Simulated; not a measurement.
VGe2N4:
```
CELL_PARAMETERS angstrom
      2.97576     0.00000     0.00000
     -1.48788     2.57708     0.00000
      0.00000     0.00000    41.00000
ATOMIC_POSITIONS crystal
  N  0.33333 0.66667 0.41210
  Ge 0.66667 0.33333 0.42703
  N  0.66667 0.33333 0.47235
  V  0.00000 0.00000 0.50000
  N  0.66667 0.33333 0.52765
  Ge 0.66667 0.33333 0.57297
  N  0.33333 0.66667 0.58790
```
The run is spin-polarised; directions of the spins, atom by atom: 0 0 0 ↑ 0 0 0.
Free-standing layer in the xy plane with vacuum along z and no interaction between images.

Relaxed with r²SCAN+D4. Special points in fractions of this cell's reciprocal vectors: Γ (0.000, 0.000, 0.000); M (0.500, 0.000, 0.000); K (0.333, 0.333, 0.000).

**Question.** List the band energies nearest the valence-band maximum at these points for r²SCAN+D4 in a plane-wave PAW code.

**Answer.** In eV from the valence-band maximum; about four levels below and three above (degenerate sets whole), none deeper than 8.9 eV; points with the same levels are listed once.

| k | below | above |
|---|---|---|
| Γ ↑ | -1.95 -1.95 -1.31 0.00 | 2.63 2.63 2.69 2.69 |
| M ↑ | -2.65 -2.04 -1.63 -0.89 | 1.19 1.31 2.75 |
| K ↑ | -2.68 -2.40 -2.26 -0.44 | 0.10 2.07 3.13 |
| Γ ↓ | -2.63 -2.63 -1.87 -1.87 -1.34 | 1.74 2.95 2.95 |
| M ↓ | -3.18 -2.55 -2.06 -1.66 | 0.64 2.57 3.02 |
| K ↓ | -3.31 -2.72 -2.38 -2.20 | 0.76 2.37 3.28 |

Space group P-6m2 (MA2Z4 (prismatic core, outer Z over the empty site)-type). The layer was typed in or built on a layer type; whether it exists free-standing was not checked. The cell was relaxed with r²SCAN+D4 under the symmetry of its start; whether a distortion lowers the energy is not shown. Magnetic state: ferromagnetic, chosen from 2 collinear starts compared on coarse meshes (ties went to the first, and starts can fall back to one state), not a proven ground state. Other orbital occupations within this spin state were not tried. No Hubbard U is applied. Spin–orbit coupling is left out wherever it is not named.

Potentials: the later of the program's two PAW sets.
